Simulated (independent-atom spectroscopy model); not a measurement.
## X-ray reflectivity of CeO₂ / SrTiO₃

Calculated: specular X-ray reflectivity by Parratt recursion with Névot-Croce roughness and Henke factors; no beam divergence or background; θ is the grazing angle of incidence, not 2θ. Photon energy 8047.8 eV; layers from the top.

```
 layer  density (g/cm³)  thickness (nm)  roughness of its top (nm)
  CeO₂             6.43             1.7                       0.35
SrTiO₃             5.12       substrate                       0.38
```

(θ (°), log₁₀ R): (0.100, -0.03), (0.150, -0.04), (0.200, -0.06), (0.250, -0.09), (0.300, -0.18), (0.350, -0.88), (0.400, -1.31), (0.450, -1.60), (0.500, -1.84), (0.550, -2.03), (0.600, -2.20), (0.650, -2.35), (0.700, -2.48), (0.750, -2.60), (0.800, -2.71), (0.850, -2.82), (0.900, -2.92), (0.950, -3.01), (1.000, -3.10), (1.050, -3.18), (1.100, -3.26), (1.150, -3.34), (1.200, -3.42), (1.250, -3.50), (1.300, -3.58), (1.350, -3.65), (1.400, -3.73), (1.450, -3.80), (1.500, -3.88), (1.550, -3.95), (1.600, -4.02), (1.650, -4.10), (1.700, -4.17), (1.750, -4.25), (1.800, -4.33), (1.850, -4.40), (1.900, -4.48), (1.950, -4.56), (2.000, -4.64), (2.050, -4.72), (2.100, -4.79), (2.150, -4.87), (2.200, -4.95), (2.250, -5.03), (2.300, -5.11), (2.350, -5.19), (2.400, -5.27), (2.450, -5.35), (2.500, -5.42), (2.550, -5.49)

The reflectivity stays below one half from 0.35° on. Away from its ends the grid shows no minima deeper than 0.02 in log₁₀ R, and log₁₀ R is -5.5 at 2.55°.
